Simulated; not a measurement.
TiS$_{2}$:
Space group P-3m1 (No. 164); a = b = 3.3148 Å, c = 5.4465 Å, α = β = 90.00°, γ = 120.00°

```json
[
 {"atom": "Ti", "site": "1a", "symmetry": "-3m.", "x": "0.0000", "y": "0.0000", "z": "0.0000"},
 {"atom": "S", "site": "2d", "symmetry": "3m.", "x": "0.3333", "y": "0.6667", "z": "0.2609"}
]
```

Relaxed at zero pressure with LDA (plane waves, PAW).

Problem. The volume is raised by 3 % and shape and atoms relax at that volume. What pressure results, and how do the axes share the change?

Solution. -1.2 GPa; a 0.5 %, b 0.5 %, c 2.0 %; the energy rises by 2 meV/atom.

Problem. Give the new structure.

Solution. 
Space group P-3m1 (No. 164); a = b = 3.3316 Å, c = 5.5536 Å, α = β = 90.00°, γ = 120.00°

```
atom  site  symmetry       x       y       z
----  ----  --------  ------  ------  ------
Ti      1a      -3m.  0.0000  0.0000  0.0000
S       2d       3m.  0.3333  0.6667  0.2553
```

The phase is kept; no other phase was compared at this pressure.

The LDA relaxation kept the symmetry of its start. The run is not spin-polarised. A crystal of weakly bound layers computed without a dispersion correction: the cell and the soft elastic constants depend strongly on that.

Potentials: the later of the program's two PAW sets.
